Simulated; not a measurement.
Starting cell, ZrSe$_{2}$ (CdI2 type):

```yaml
crystal:
  lattice:
    - [3.78852, 0.00000, 0.00000]
    - [-1.89426, 3.28095, 0.00000]
    - [0.00000, 0.00000, 6.18210]
  atoms:
    - { symbol: Zr, position: [0.00000, 0.00000, 0.00000] }
    - { symbol: Se, position: [0.33333, 0.66667, 0.25371] }
    - { symbol: Se, position: [0.66667, 0.33333, 0.74629] }
```

In each cell atom 2 (Se, nearest neighbour Zr at 2.692 Å; its periodic images, 3.8 Å or more away, move with it) moves by s·(1.000, 0.000, 0.000) (along Cartesian x), the rest being held.

All values below come from r2SCAN+rVV10 (plane waves to 500 eV, PAW, scalar-relativistic). k mesh 8×8×5 (Γ-centred), Fermi-Dirac smearing 0.05 eV. The energy includes the smearing's −TS. Left out: 2 of 11 points, with atoms too close for the PAW data. ZrSe2 is run without spin polarisation. ZrSe2 was relaxed with its symmetry unable to fall. The zero of ΔE is the undisplaced structure.

```tsv
s (Å)	ΔE (meV/cell)
-0.648	withheld
-0.486	495
-0.324	212
-0.162	52
0.000	0
0.162	52
0.324	212
0.486	495
0.648	withheld
```

**Question.** Fit an even polynomial form (powers 2, 4) to the given rows and predict ΔE at s = 0.648.

**Answer.** Least squares on the 7 given rows: ΔE = (1960)·s² + (575.4)·s⁴, in meV/cell with s in Å; root-mean-square residual 0.1 meV/cell. At 0.648 the fit gives 924 meV/cell; the calculation gives 916 meV/cell, so the extrapolation is off by 8 (+0.9 %). The quadratic term alone would give 823 meV/cell.

(A displaced cell: forces are minus the slopes of the energy, force constants its curvatures, and phonons follow from these.)
